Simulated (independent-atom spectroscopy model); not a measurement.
X-ray reflectivity of CoSi₂ / Sc / IrO₂ / BaTiO₃ / Si

Model calculation of the specular X-ray reflectivity by Parratt recursion with Névot-Croce roughness and Henke factors; no beam divergence or background; θ is the grazing angle of incidence, not 2θ. Photon energy 10000 eV; layers from the top.

```csv
layer,density (g/cm³),thickness (nm),roughness of its top (nm)
CoSi₂,4.93,5.74,0.4
Sc,2.85,3.81,0.93
IrO₂,11.34,18.9,1
BaTiO₃,5.96,24.9,0.34
Si,2.33,substrate,0.69
```

```
θ (°)  log₁₀ R
 0.06    -0.01
 0.07    -0.01
 0.08    -0.02
 0.09    -0.02
  0.1    -0.02
 0.11    -0.02
 0.12    -0.03
 0.13    -0.03
 0.14    -0.03
 0.15    -0.03
 0.16    -0.04
 0.17    -0.04
 0.18    -0.05
 0.19    -0.05
  0.2    -0.06
 0.21    -0.07
 0.22    -0.07
 0.23    -0.08
 0.24    -0.10
 0.25    -0.11
 0.26    -0.14
 0.27    -0.17
 0.28    -0.21
 0.29    -0.27
  0.3    -0.34
 0.31    -0.42
 0.32    -0.46
 0.33    -0.45
 0.34    -0.44
 0.35    -0.45
 0.36    -0.49
 0.37    -0.57
 0.38    -0.76
 0.39    -1.08
  0.4    -1.22
 0.41    -1.03
 0.42    -0.92
 0.43    -0.93
 0.44    -1.00
 0.45    -1.07
 0.46    -1.13
 0.47    -1.22
 0.48    -1.40
 0.49    -1.74
  0.5    -2.17
 0.51    -2.13
 0.52    -1.86
 0.53    -1.76
 0.54    -1.80
 0.55    -1.95
 0.56    -2.15
 0.57    -2.34
 0.58    -2.45
 0.59    -2.55
  0.6    -2.66
 0.61    -2.69
 0.62    -2.64
 0.63    -2.61
 0.64    -2.70
 0.65    -2.98
```

The reflectivity stays below one half from 0.3° on. Away from its ends the grid shows 3 minima deeper than 0.02 in log₁₀ R, and log₁₀ R is -3.0 at 0.65°.
